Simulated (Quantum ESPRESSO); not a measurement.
Ge6BP (made-up cell), Si2Ge4BN (made-up cell) (calculated)

Calculation on a made-up crystal cell, not a measurement: periodic Kohn-Sham density functional theory in plane waves with PseudoDojo standard norm-conserving scalar-relativistic pseudopotentials, each functional with its own files (v0.5 for PBE, v0.4.1 for LDA and PBEsol), no spin polarisation, no spin-orbit coupling, atoms not relaxed, stress positive in tension, energies less a fixed whole-eV offset for each atom's element; levels are Kohn-Sham levels at fractions of this cell's reciprocal vectors, counted from the reference band (half the neutral cell's valence electrons, rounded up) at Gamma; error bars cover cutoff and k-mesh only, not smearing or the files; added strain carries the atoms with the cell, and shear is the tensor component; each bar is the largest change over components, and at least 0.002 eV, 0.002 eV per angstrom or 0.02 GPa; energies are for the whole cell, and the offsets were chosen from early runs and are not element reference energies. Program: Quantum ESPRESSO 7.5.

Common to all runs: lattice type zincblende/diamond; functional pbe; fermi dirac smearing 0.1 eV; scf tolerance 1e-07 eV; electrons removed 0; k mesh 6 x 6 x 6, shifted by half a step.

(1) Ge6BP (made-up cell)

```xyz
8
Lattice="5.6074 -0.0482 0.0006 -0.0482 5.6336 0.0740 0.0006 0.0740 5.7721" Properties=species:S:1:pos:R:3 Ge6BP
Ge    -0.0726     0.1222    -0.0077
Ge     0.0368     2.7708     2.9141
Ge     2.7335    -0.0375     2.9256
Ge     2.8380     2.9969    -0.0510
P      1.4490     1.3942     1.5133
B      1.3721     4.1973     4.4916
Ge     4.2029     1.4126     4.3804
Ge     4.1547     4.1896     1.5493
```

* cutoff: 1061 eV
* free energy less offsets: -1.428 eV
* smearing term minus ts: -0.02161 eV
* scf iterations: 11
* pressure: -4.146 GPa
* stress xx: 3.561 GPa
* stress yy: 3.85 GPa
* stress zz: 5.028 GPa
* stress yz: 1.854 GPa
* stress xz: -1.115 GPa
* stress xy: -0.06877 GPa
* fermi level: 0.04708 eV
* reference band: 46
* error bar energy: 0.002 eV
* error bar stress: 0.02212 GPa
* error bar force: 0.009252 eV/Å
* error bar next band up: 0.002 eV
* error bar fermi level: 0.01095 eV
* error bars from: tighter rerun of this cell

Atoms:
| atoms element | atom site | atom energy offset (eV) |
| --- | --- | --- |
| Ge | 1 | -2430 |
| Ge | 2 | -2430 |
| Ge | 3 | -2430 |
| Ge | 4 | -2430 |
| P | 5 | -189 |
| B | 6 | -79 |
| Ge | 7 | -2430 |
| Ge | 8 | -2430 |

Forces:
| site | x (eV/Å) | y (eV/Å) | z (eV/Å) |
| --- | --- | --- | --- |
| 1 | 2.328 | -2.447 | 0.4071 |
| 2 | 1.166 | 1.412 | 1.17 |
| 3 | -0.7762 | -1.243 | 1.475 |
| 4 | -1.626 | -0.3125 | -0.8573 |
| 5 | -0.2257 | 0.492 | -0.8464 |
| 6 | -0.1832 | 0.5809 | -0.6986 |
| 7 | -1.242 | 0.9293 | -0.8922 |
| 8 | 0.5586 | 0.5891 | 0.2427 |

Levels:
| level k point | next band up (eV) |
| --- | --- |
| Gamma | 0.3455 |
| (1/2,1/2,1/2) | -0.3507 |
| (0.15,0,0) | 0.4136 |
| (0,0.15,0) | 0.3792 |
| (0,0,0.15) | 0.4068 |

(2) Ge6BP (made-up cell)

```xyz
8
Lattice="5.6074 -0.0482 0.0006 -0.0482 5.6336 0.0740 0.0006 0.0740 5.7721" Properties=species:S:1:pos:R:3 Ge6BP
Ge    -0.0726     0.1222    -0.0077
Ge     0.0368     2.7708     2.9141
Ge     2.7335    -0.0375     2.9769
Ge     2.8380     2.9969    -0.0510
P      1.4490     1.3942     1.5133
B      1.3721     4.1973     4.4916
Ge     4.2029     1.4126     4.3804
Ge     4.1547     4.1896     1.5493
```

- cutoff: 1061 eV
- free energy less offsets: -1.492 eV
- smearing term minus ts: -0.02153 eV
- scf iterations: 11
- pressure: -4.265 GPa
- stress xx: 3.68 GPa
- stress yy: 3.966 GPa
- stress zz: 5.15 GPa
- stress yz: 1.794 GPa
- stress xz: -1.213 GPa
- stress xy: -0.2772 GPa
- fermi level: 0.02969 eV
- reference band: 46
- error bar energy: 0.002 eV
- error bar stress: 0.02212 GPa
- error bar force: 0.009252 eV/Å
- error bar next band up: 0.002 eV
- error bar fermi level: 0.01095 eV
- error bars from: tighter rerun of a related cell

Atoms:
| atoms element | atom site | atom energy offset (eV) |
| --- | --- | --- |
| Ge | 1 | -2430 |
| Ge | 2 | -2430 |
| Ge | 3 | -2430 |
| Ge | 4 | -2430 |
| P | 5 | -189 |
| B | 6 | -79 |
| Ge | 7 | -2430 |
| Ge | 8 | -2430 |

Forces:
| site | x (eV/Å) | y (eV/Å) | z (eV/Å) |
| --- | --- | --- | --- |
| 1 | 2.321 | -2.442 | 0.4583 |
| 2 | 1.162 | 1.413 | 1.103 |
| 3 | -0.8473 | -1.324 | 1.025 |
| 4 | -1.63 | -0.3154 | -0.8075 |
| 5 | -0.1491 | 0.3992 | -0.7088 |
| 6 | -0.1798 | 0.5773 | -0.6568 |
| 7 | -1.15 | 1.021 | -0.7897 |
| 8 | 0.4729 | 0.67 | 0.3761 |

Levels:
| level k point | next band up (eV) |
| --- | --- |
| Gamma | 0.2908 |
| (1/2,1/2,1/2) | -0.3453 |
| (0.15,0,0) | 0.3829 |
| (0,0.15,0) | 0.3612 |
| (0,0,0.15) | 0.3911 |

(3) Si2Ge4BN (made-up cell)

```xyz
8
Lattice="5.7394 -0.0147 0.0063 -0.0147 5.8883 0.0059 0.0063 0.0059 5.8665" Properties=species:S:1:pos:R:3 Si2Ge4BN
N     -0.0013     0.0376    -0.0264
Si    -0.0111     2.9480     2.9516
Si     2.8413     0.0053     2.9317
Ge     2.8846     2.8812    -0.0115
Ge     1.3967     1.5010     1.4675
Ge     1.4503     4.4118     4.3860
Ge     4.2607     1.2878     4.4060
B      4.2771     4.4225     1.4945
```

* cutoff: 1143 eV
* free energy less offsets: 4.647 eV
* smearing term minus ts: -0.08271 eV
* scf iterations: 11
* pressure: -11.87 GPa
* stress xx: 11.02 GPa
* stress yy: 12.42 GPa
* stress zz: 12.18 GPa
* stress yz: 0.5774 GPa
* stress xz: 1.236 GPa
* stress xy: -1.583 GPa
* error bar energy: 0.002652 eV
* error bar stress: 0.02 GPa
* error bar force: 0.008117 eV/Å
* error bars from: tighter rerun of a related cell

Atoms:
| atoms element | atom site | atom energy offset (eV) |
| --- | --- | --- |
| N | 1 | -283 |
| Si | 2 | -115 |
| Si | 3 | -115 |
| Ge | 4 | -2430 |
| Ge | 5 | -2430 |
| Ge | 6 | -2430 |
| Ge | 7 | -2430 |
| B | 8 | -79 |

Forces:
| site | x (eV/Å) | y (eV/Å) | z (eV/Å) |
| --- | --- | --- | --- |
| 1 | -0.2259 | -0.0746 | -0.09193 |
| 2 | -1.204 | 0.6341 | -0.7311 |
| 3 | 0.6337 | -1.276 | -1.354 |
| 4 | 0.8795 | 1.056 | 0.8263 |
| 5 | -0.6542 | -0.7273 | -0.3892 |
| 6 | -0.7538 | 0.5167 | 0.4519 |
| 7 | 1.581 | 0.2953 | 0.7258 |
| 8 | -0.2557 | -0.4246 | 0.5623 |

(4) Si2Ge4BN (made-up cell)

```xyz
8
Lattice="5.7394 -0.0147 0.0063 -0.0147 5.8883 0.0059 0.0063 0.0059 5.8665" Properties=species:S:1:pos:R:3 Si2Ge4BN
N     -0.0013     0.0376    -0.0264
Si    -0.0111     2.9480     2.9516
Si     2.8413     0.0053     2.9317
Ge     2.8846     2.8812    -0.0115
Ge     1.3967     1.5010     1.4675
Ge     1.4503     4.4118     4.3860
Ge     4.2607     1.3048     4.4060
B      4.2771     4.4225     1.4945
```

- cutoff: 1143 eV
- free energy less offsets: 4.643 eV
- smearing term minus ts: -0.08191 eV
- scf iterations: 11
- pressure: -11.87 GPa
- stress xx: 11.03 GPa
- stress yy: 12.41 GPa
- stress zz: 12.18 GPa
- stress yz: 0.6074 GPa
- stress xz: 1.275 GPa
- stress xy: -1.535 GPa
- error bar energy: 0.002652 eV
- error bar stress: 0.02 GPa
- error bar force: 0.008117 eV/Å
- error bars from: tighter rerun of a related cell

Atoms:
| atoms element | atom site | atom energy offset (eV) |
| --- | --- | --- |
| N | 1 | -283 |
| Si | 2 | -115 |
| Si | 3 | -115 |
| Ge | 4 | -2430 |
| Ge | 5 | -2430 |
| Ge | 6 | -2430 |
| Ge | 7 | -2430 |
| B | 8 | -79 |

Forces:
| site | x (eV/Å) | y (eV/Å) | z (eV/Å) |
| --- | --- | --- | --- |
| 1 | -0.2098 | -0.06179 | -0.07496 |
| 2 | -1.19 | 0.6572 | -0.7418 |
| 3 | 0.6704 | -1.234 | -1.32 |
| 4 | 0.8561 | 1.091 | 0.8561 |
| 5 | -0.6547 | -0.747 | -0.3917 |
| 6 | -0.7535 | 0.5305 | 0.4525 |
| 7 | 1.54 | 0.179 | 0.6579 |
| 8 | -0.2588 | -0.415 | 0.5618 |

(5) Si2Ge4BN (made-up cell)

```xyz
8
Lattice="5.7394 -0.0147 0.0063 -0.0147 5.8883 0.0059 0.0063 0.0059 5.8665" Properties=species:S:1:pos:R:3 Si2Ge4BN
N     -0.0013     0.0376    -0.0264
Si    -0.0111     2.9480     2.9516
Si     2.8413     0.0053     2.9317
Ge     2.8846     2.8812    -0.0115
Ge     1.3967     1.5010     1.4675
Ge     1.4503     4.4118     4.3860
Ge     4.2607     1.3386     4.4060
B      4.2771     4.4225     1.4945
```

* cutoff: 1143 eV
* free energy less offsets: 4.641 eV
* smearing term minus ts: -0.08037 eV
* scf iterations: 11
* pressure: -11.87 GPa
* stress xx: 11.02 GPa
* stress yy: 12.4 GPa
* stress zz: 12.18 GPa
* stress yz: 0.6677 GPa
* stress xz: 1.352 GPa
* stress xy: -1.438 GPa
* error bar energy: 0.002652 eV
* error bar stress: 0.02 GPa
* error bar force: 0.008117 eV/Å
* error bars from: tighter rerun of a related cell

Atoms:
| atoms element | atom site | atom energy offset (eV) |
| --- | --- | --- |
| N | 1 | -283 |
| Si | 2 | -115 |
| Si | 3 | -115 |
| Ge | 4 | -2430 |
| Ge | 5 | -2430 |
| Ge | 6 | -2430 |
| Ge | 7 | -2430 |
| B | 8 | -79 |

Forces:
| site | x (eV/Å) | y (eV/Å) | z (eV/Å) |
| --- | --- | --- | --- |
| 1 | -0.1775 | -0.03805 | -0.04129 |
| 2 | -1.159 | 0.7067 | -0.7654 |
| 3 | 0.7401 | -1.151 | -1.255 |
| 4 | 0.8062 | 1.163 | 0.9188 |
| 5 | -0.6559 | -0.7875 | -0.3963 |
| 6 | -0.7529 | 0.5584 | 0.4541 |
| 7 | 1.464 | -0.05574 | 0.5248 |
| 8 | -0.2645 | -0.3958 | 0.5609 |
